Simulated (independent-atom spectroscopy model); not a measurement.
Microprobe k-ratios of CaTiN₂

Material: CaTiN₂, density 3.591 g/cm³ (from a cell in the Crystallography Open Database). k-ratios are calculated against notional pure-element standards by Monte Carlo with 8000 tracks; absorption is included, secondary fluorescence is not, and H to Be give no line. Absorption of lines under 1 keV comes from tables that are poor there, so their k-ratios are uncertain by tens of per cent; lines near an edge of the matrix are ill-defined too.

Beam 25 keV at normal incidence, take-off angle 40°.

```tsv
line	mass share (%)	k-ratio	k / mass fraction	escaping fraction	mean depth (nm)
Ca Kα	34.6	0.343	0.99	0.91	1100
Ti Kα	41.3	0.332	0.80	0.82	1100
N Kα	24.2	0.0329	0.14	0.04	1300
```

Run: 1.5 s of CPU time on 1 thread of Intel(R) Xeon(R) Processor @ 2.60GHz (shared host), peak memory 0.87 GiB. The time includes the standards where they had not yet been cached.
